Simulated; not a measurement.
Putting H into HfRh3

Computed with an electronic-structure code, DFT PBE, scalar-relativistic, plane waves, PAW.

Settings: cutoff 420 eV, Γ-centred mesh 10×10×10 on the computed 4-atom cell, Gaussian smearing of 0.10 eV; no spin polarisation for the host; each changed cell takes a mesh and smearing chosen by its own gap and starts from the host's moments or customary ones, or runs without spin. Cells and atoms are relaxed to the nearest stationary point that keeps the symmetry of their start (forces under 0.02 to 0.04 eV/Å, stress under 0.1 to 0.2 GPa); energies are at zero smearing, without zero-point or thermal terms.

Relaxed host (gap on the mesh 0 eV):

```yaml
crystal:
  lattice:
    - [3.94596, 0.00000, 0.00000]
    - [0.00000, 3.94596, 0.00000]
    - [0.00000, 0.00000, 3.94596]
  atoms:
    - { symbol: Hf, position: [0.00000, 0.00000, 0.00000] }
    - { symbol: Rh, position: [0.00000, 0.50000, 0.50000] }
    - { symbol: Rh, position: [0.50000, 0.00000, 0.50000] }
    - { symbol: Rh, position: [0.50000, 0.50000, 0.00000] }
```

Cases: (1) 1 H in a 1×1×1 repeat of the cell, at (0.500 0.500 0.500) in fractions of that repeat, 1.97 Å from the nearest atom of the relaxed host; (2) 1 H in a 2×1×1 repeat of the cell, at (0.250 0.500 0.500) in fractions of that repeat, 1.97 Å from the nearest atom of the relaxed host; (3) 1 H in a 2×1×1 repeat of the cell, at (0.500 0.000 0.500) in fractions of that repeat, 1.97 Å from the nearest atom of the relaxed host.

The table gives the energy per H taken from half an H2 molecule (negative: uptake is favourable), the swelling and the final surroundings.

```csv
case,formula,energy per H (eV),ΔV (%),principal strains (%),nearest host atoms of the first H
1,HfHRh3,-0.41,+3.2,+1.1 +1.1 +1.1,6 (Rh) from 1.99 Å
2,Hf2HRh6,-0.47,+1.6,+0.5 +0.5 +0.5,6 (Rh) from 1.98 Å
3,Hf2HRh6,0.03,+1.9,+3.0 -0.6 -0.6,6 (HfRh) from 1.96 Å
```

Each ion keeps what symmetry its start has, so a lower place off a symmetric site can be missed, above all for H.

Relaxed structure of case 2, the lowest per ion:

```
Hf Rh H
1.0
     7.92991    0.00000    0.00000
     0.00000    3.96739    0.00000
     0.00000    0.00000    3.96739
Hf Rh H
2 6 1
Cartesian
  4.0011 0.0000 0.0000
  -0.0361 0.0000 0.0000
  -0.0219 1.9837 1.9837
  3.9869 1.9837 1.9837
  1.9825 0.0000 1.9837
  5.9474 0.0000 1.9837
  1.9825 1.9837 0.0000
  5.9474 1.9837 0.0000
  1.9825 1.9837 1.9837
```

Spin-orbit coupling is left out.

Cost: 5 runs of about 5.4 core-minutes in all, on Intel Xeon Platinum 8488C (Sapphire Rapids) (shared hosts).